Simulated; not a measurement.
AgI:
```
AgI
1.0
    4.65097     0.00000     0.00000
   -2.32549     4.02786     0.00000
    0.00000     0.00000     7.59617
Ag I
2 2
Direct
  0.33333   0.66667   0.00237
  0.66667   0.33333   0.50237
  0.33333   0.66667   0.37753
  0.66667   0.33333   0.87753
```

Relaxed with r²SCAN. Special points in fractions of this cell's reciprocal vectors: Γ (0.000, 0.000, 0.000); M (0.500, 0.000, 0.000); K (0.333, 0.333, 0.000); A (0.000, 0.000, 0.500); L (0.500, 0.000, 0.500); H (0.333, 0.333, 0.500).

List the band energies nearest the valence-band maximum at these points for plane-wave PAW r²SCAN with spin–orbit coupling.

In eV from the valence-band maximum; about four levels below and three above (degenerate sets whole), none deeper than 8.9 eV; points with the same levels are listed once.

| k | below | above |
|---|---|---|
| Γ | -0.04 -0.04 0.00 0.00 | 1.65 1.65 2.91 2.91 |
| M | -1.21 -1.21 -0.84 -0.84 | 3.56 3.56 3.80 3.80 |
| K | -1.64 -1.64 -1.58 -1.42 -1.42 | 4.41 4.54 4.54 |
| A | -0.37 -0.37 -0.37 -0.37 | 2.91 2.91 2.91 2.91 |
| L | -1.23 -1.23 -1.23 -1.23 | 3.49 3.49 3.49 3.49 |
| H | -1.29 -1.29 -1.23 -1.23 | 4.14 4.14 4.24 4.24 |

Space group P6_3mc (wurtzite). Symmetry was held in the r²SCAN relaxation; of distortions, only those at the zone centre were tested. The run is not spin-polarised.

Potentials: the later of the program's two PAW sets.
